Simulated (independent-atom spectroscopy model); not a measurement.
Line intensities are computed for a thin foil, without absorption or detector efficiency. Only a fixed set of main lines is modelled (Kα, Kβ; from Sc Lℓ, Lη, Lα, Lβ1-4,6,15, Lγ1-3; from Gd Mα and Mβ, which are rough), and Siegbahn partners within 80 eV are merged at their weighted mean. Lines under 0.5 % are left out. Conditions: 100 keV beam, spectrum up to 10 keV.

Question: Every element of the compound shows at least one peak. Which elements are present, and in what ratio?

| energy (keV) | relative intensity |
| --- | --- |
| 0.183 | 100.0 |
| 0.500 | 6.9 |
| 0.510 | 2.0 |
| 0.572 | 43.4 |
| 0.581 | 13.6 |
| 0.652 | 3.0 |
| 1.239 | 48.8 |
| 1.272 | 18.9 |
| 5.412 | 76.4 |
| 5.546 | 2.9 |
| 5.947 | 9.8 |
| 6.269 | 68.2 |
| 6.284 | 0.81 |
| 6.940 | 5.8 |
| 6.977 | 29.9 |
| 7.097 | 8.1 |
| 7.116 | 0.67 |
| 7.367 | 11.5 |
| 8.105 | 5.2 |
| 8.413 | 3.4 |

In this model the signal per atom, relative to the largest, is 0.327 for the peak at 0.183, 1.00 for the peak at 5.412, 0.892 for the peak at 6.269.

Answer: TbCrB₄. Assignments: 0.183 B Kα1,2, 0.500 Cr Lℓ, 0.510 Cr Lη, 0.572 Cr Lα1,2, 0.581 Cr Lβ1, 0.652 Cr Lβ3,4, 1.239 Tb Mα1,2, 1.272 Tb Mβ, 5.412 Cr Kα1,2, 5.546 Tb Lℓ, 5.947 Cr Kβ1,3, 6.269 Tb Lα1,2, 6.284 Tb Lη, 6.940 Tb Lβ4, 6.977 Tb Lβ1, 7.097 Tb Lβ3, 7.116 Tb Lβ6, 7.367 Tb Lβ2,15, 8.105 Tb Lγ1, 8.413 Tb Lγ2,3. Intensity over signal per atom gives B 100.0/0.327 ≈ 310, Cr 76.4/1.00 ≈ 76, Tb 68.2/0.892 ≈ 76, in the ratio 4 : 1 : 1.
